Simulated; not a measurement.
A geometry of TiCo away from equilibrium: step 10 of the relaxation of a relaxed TiCo cell deformed by the Cartesian strain tensor (xx, yy, zz, yz, xz, xy) = (-0.014, -0.106, -0.157, 0.000, 0.028, -0.045). These are PBE (plane waves to 420 eV, PAW, scalar-relativistic) values and carry that method's errors. Γ-centred k-mesh 11×12×13 on the run's cell (coarser than for final values), Fermi–Dirac smearing 0.05 eV.

```xyz
2
Lattice="3.0441 -0.0345 0.0258 -0.0363 2.9356 0.0027 0.0271 0.0027 2.8697" Properties=species:S:1:pos:R:3 pbc="T T T"
Ti     0.0000     0.0000     0.0000
Co     1.5174     1.4519     1.4491
```
Spin-polarised start, with parallel moments on Co.

Task: Which atoms carry the largest force, and which way does it point?

Result: No atom: all forces are below 0.005 eV/Å; only the cell is out of equilibrium.

Task: What is the pressure?

Result: +6.3 GPa, compression positive.

Task: How far above the relaxed end point is this geometry?

Result: 0.02 eV/atom; the path ends in Pm-3m (No. 221) (CsCl type).

Spin state reached: ferromagnetic (net 0.44 μB/atom), from parallel starting moments; other spin orders were not run from this start.

The run could not lose the symmetry of its start.

All atoms sit on sites fixed by symmetry, so only the cell could relax.
